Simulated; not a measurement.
A starting guess for Al$_{2}$Pt:

```yaml
crystal:
  lattice:
    - [0.00000, 2.95500, 2.95500]
    - [2.95500, 0.00000, 2.95500]
    - [2.95500, 2.95500, 0.00000]
  atoms:
    - { symbol: Pt, position: [0.00000, 0.00000, 0.00000] }
    - { symbol: Al, position: [0.25000, 0.25000, 0.25000] }
    - { symbol: Al, position: [0.75000, 0.75000, 0.75000] }
```

Q: What pressure does PBE (plane waves, PAW) find here?

A: 2.5 GPa.

Q: Cell and atoms are relaxed under the start's symmetry. What changes?

A: The volume grows by 1.9 % and the energy changes by -2 meV/atom; space group Fm-3m. Structure at the end of this first relaxation, on a coarse k-mesh:
```yaml
crystal:
  lattice:
    - [0.00000, 2.97324, 2.97324]
    - [2.97324, 0.00000, 2.97324]
    - [2.97324, 2.97324, 0.00000]
  atoms:
    - { symbol: Pt, position: [0.00000, 0.00000, 0.00000] }
    - { symbol: Al, position: [0.25000, 0.25000, 0.25000] }
    - { symbol: Al, position: [0.75000, 0.75000, 0.75000] }
```

The PBE relaxation kept the symmetry of its start. The run is not spin-polarised. Scalar-relativistic: spin–orbit coupling is off unless named, which matters more the heavier the elements.

Potentials: the later of the program's two PAW sets.
